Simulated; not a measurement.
## Strain and the gap of KSb2 (C2/m)

KSb2 (C2/m) from a database of computed structures, relaxed with r2SCAN. It is monoclinic, C2/m (No. 12); a = 14.267 Å, b = 4.279 Å, c = 7.131 Å, β = 95.0° in the conventional setting, 36.14 Å³ an atom. K has 8 Sb at 3.58–3.94 Å; Sb has 2 Sb at 2.89 Å and 4 K at 3.58–3.69 Å; Sb has 3 Sb at 2.88–2.89 Å and 4 K at 3.75–3.94 Å.

The axes x, y and z are those of this cell:
```
CELL_PARAMETERS angstrom
7.13344 -2.13947 0.00665
7.13344 2.13947 0.00665
-0.63028 0.00000 7.10317
ATOMIC_POSITIONS crystal
K 0.63364 0.63364 0.63039
K 0.36636 0.36636 0.36961
Sb 0.31605 0.31605 0.86905
Sb 0.68395 0.68395 0.13095
Sb 0.05286 0.05286 0.18192
Sb 0.94714 0.94714 0.81808
```

Unstrained: With r2SCAN the valence top lies at k = (-0.047, -0.047, -0.391) and the conduction bottom at Y₂, 0.472 eV higher; the smallest vertical gap, at Γ–A (0.60 of the way from Γ), is 0.794 eV. HSE06 gives an indirect gap of 0.679 eV, from k = (-0.047, -0.047, -0.391) to Y₂; the least direct gap is 1.006 eV at Γ–A (0.60 of the way from Γ). Meshes: r2SCAN 6×6×4, HSE06 4×4×2. Strains are changes of length per length, and xy shears are angles. After each strain the atoms were relaxed again with r2SCAN in this cell and within any symmetry left, so distortions that break it or need a larger cell weren't tested; points keep the names that they have in the unstrained zone. Spin-unpolarised throughout; all numbers are computed.

Changes of the least gap in eV (an overlap counts as a negative gap):

| strain | volume change (%) | space group | r2SCAN | HSE06 | energy rise, r2SCAN (meV/atom) |
| --- | --- | --- | --- | --- | --- |
| uniaxial -3.68 % along x | -3.7 | C2/m | +0.003 | -0.014 | 4.6 |
| epitaxial -4.18 % in the xy plane, free normal strain +2.09 % | -6.3 | C2/m | +0.251 | +0.202 | 25.4 |
| xy shear, engineering strain (angle) -2.83 % | 0.0 | P-1 | -0.038 | -0.048 | 2.1 |

Uniaxial -3.68 % along x, other directions held. HSE06: the gap goes from 0.679 to 0.666 eV (-0.014 eV); the edges go from (-0.047, -0.047, -0.391) → Y₂ to (0.089, 0.190, 0.253) → Y₂. Stress change with r2SCAN, compression positive: xx +1.15, yy +0.67, zz +0.35, xz +0.03 GPa.

Epitaxial -4.18 % in the xy plane, free normal strain +2.09 %. HSE06: the gap goes from 0.679 to 0.881 eV (+0.202 eV); the edges go from (-0.047, -0.047, -0.391) → Y₂ to (1/8, 0.240, 1/8) → Y₂. Stress change with r2SCAN, compression positive: xx +1.98, yy +3.70, zz -0.05, xz +0.03 GPa.

Xy shear, engineering strain (angle) -2.83 %. HSE06: the gap goes from 0.679 to 0.632 eV (-0.048 eV); the edges go from (-0.047, -0.047, -0.391) → Y₂ to (0.177, 0.083, 0.346) → Y₂. Stress change with r2SCAN, compression positive: xx +0.05, yy +0.04, zz +0.02, xy +0.64 GPa.

No spin-orbit coupling is included; it can move band edges with weight on the heavy atoms by tenths of an eV.

Where an edge lies off the special points, it is a point of the mesh or the k point where a search put PBE's edge or least direct gap, reused for the other functionals, whose own edges may lie a little apart.

Coordinates of k points refer to the reciprocal vectors of the primitive cell of the runs.

The meshes of the hybrids are coarse, so their gaps aren't converged to the digits shown.

Wall times with 6 atoms in the input: r2SCAN single point (4 runs), 20 to 33 s each; HSE06 single point (4 runs), 2.8 to 4 min each. They ran on 4 threads of Arm Neoverse V1. Launch command: `dft run input.yaml --threads 4 --pin off --max-ram 4608MiB --backend cpu --events-out ev --progress --plain --runs-dir out`. The times give a sense of scale, and aren't a controlled comparison. The hosts were shared with other jobs. The program was a development build.
